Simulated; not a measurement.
Competing defect configurations in zincblende CuI, charge +1

Calculated with an electronic-structure code (density functional theory, PAW, plane waves); no spin–orbit coupling unless a column names it. Supercell Cu32I32Ag, charge +1, a = 11.882 Å, b = 11.882 Å, c = 11.882 Å, α = 90.00°, β = 90.00°, γ = 90.00°, the single k point (¼, ¼, ¼) without its symmetry partners. All starts hold the same atoms, so total energies compare directly. Each was relaxed with PBEsol in a fixed cell; other functionals are single points on PBEsol atoms.

Starts (places in fractions of the cell):
- start 1: an added Ag started as a split pair with an I atom at (0.625, 0.625, 0.625)
- start 2: Ag started on a Cu site and Cu started in the widest void, 2.57 Å apart on the ideal sites at (0.500, 0.500, 0.500; 0.375, 0.375, 0.375)
- start 3: Ag started in the widest void at (0.375, 0.375, 0.375)
- start 4: Ag started midway between two neighbours at (0.562, 0.562, 0.562)
- start 5: Ag started on an I site and I started in the widest void, 2.57 Å apart on the ideal sites at (0.625, 0.625, 0.625; 0.500, 0.500, 0.750)
- start 6: Ag started at a second open point at (0.500, 0.500, 0.750)

Which start is likely to end lowest, and by about how much?

PBEsol: start 3, by 0.21 eV over the next; r²SCAN: start 3, by 0.28 eV over the next; HSE06: start 3, by 0.26 eV over the next.

| start | PBEsol energy above the lowest (eV) | r²SCAN energy above the lowest (eV) | HSE06 energy above the lowest (eV) | moment (μB; PBEsol, HSE06) | nearest atoms at the end (Å) |
| --- | --- | --- | --- | --- | --- |
| start 1 | 0.33 | 0.32 | 0.27 | 0 (no spin) | I 2.81, I 2.81, I 2.82, I 2.82 |
| start 2 | 0.23 | 0.30 | 0.33 | 0 (no spin) | I 2.74, I 2.74, I 2.74, Cu 2.75 |
| start 3 | 0.00 | 0.00 | 0.00 | 0 (no spin) | Cu 2.62, Cu 2.62, Cu 2.63, Cu 2.63 |
| start 4 | 0.23 | 0.30 | 0.33 | 0 (no spin) | I 2.74, I 2.74, I 2.74, Cu 2.75 |
| start 5 | 0.21 | 0.28 | 0.33 | 0 (no spin) | I 2.71, I 2.73, I 2.73, Cu 2.76 |
| start 6 | 0.33 | 0.32 | 0.26 | 0 (no spin) | I 2.81, I 2.82, I 2.82, I 2.82 |

The functionals agree on the lowest. By HSE06 the Boltzmann weight of the second against the lowest is about 0.05 at 1000 K, before site counts and vibrations. In start 1, start 4, start 5 an atom moved over 1.2 Å, so the end is another structure than the start's name says.

Nearest atoms count from the first placed atom, else from the first vacant site. Each end is a point of small forces, not tested as a minimum, and a lower structure may exist that no start reached.

Wall-clock times with 65 atoms in the input: r2SCAN single point (6 runs), 11 to 22 s each; PBEsol relaxation (6 runs), 10 to 50 s each; HSE06 single point (6 runs), 1.7 to 2.8 min each. They ran on one NVIDIA H100 GPU, with 4 to 5 threads of AMD EPYC 7R13. Launch command of the longest: `dft run in.yaml --threads 4 --pin off --max-ram 42750MiB --runs-dir r --events-out ev --progress --plain --backend cuda --devices 0, --max-vram 37GiB`. Each time covers all that its run computed. The hosts were shared, so the times are rough. The program was a development build.
